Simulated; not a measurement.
NbCl₄ in space group C2/m (No. 12; Nb on 4g, Cl on 4i, Cl on 4i, Cl on 8j) under volume change, r²SCAN+D4 in a plane-wave PAW code, shape and atoms relaxed at each volume.

| V (Å³/atom) | E − E(relaxed) (meV/atom) | P (GPa) | gap on the k-mesh (eV) |
|---|---|---|---|
| 22.781 | 11.5 | 1.95 | 1.20 |
| 23.532 | 4.6 | 1.10 | 1.22 |
| 24.283 | [?] | [?] | [?] |
| 25.034 | 0.0 | 0.00 | 1.26 |
| 25.785 | 0.8 | -0.34 | 1.27 |
| 26.536 | [?] | [?] | [?] |
| 27.287 | 5.6 | -0.66 | 1.30 |

Problem. What belongs in the gaps?

Solution. 
- 24.283, E − E(relaxed) (meV/atom): 1.0
- 24.283, P (GPa): 0.46
- 24.283, gap on the k-mesh (eV): 1.24
- 26.536, E − E(relaxed) (meV/atom): 2.8
- 26.536, P (GPa): -0.52
- 26.536, gap on the k-mesh (eV): 1.29

Problem. What does a third-order Birch–Murnaghan fit give for V₀, B₀ and B′?

Solution. V₀ = 25.03 Å³/atom, B₀ = 12.8 GPa, B′ = 11.0.

Problem. How does the gap respond to pressure near equilibrium?

Solution. dE_g/d ln V ≈ 0.5 eV, so dE_g/dP = −(dE_g/d ln V)/B₀ ≈ -41 meV/GPa (for the gap sampled on this mesh).

The workflow started from a Materials Project entry (that database holds measured and hypothetical structures alike); the Crystallography Open Database files this formula in space group No. 12, but the cells were not matched. Its standing as an ambient phase is unchecked. The cell was relaxed with r²SCAN+D4 under the symmetry of its start; whether a distortion lowers the energy is not shown. The run is not spin-polarised. Spin–orbit coupling is left out wherever it is not named.

Potentials: the later of the program's two PAW sets.
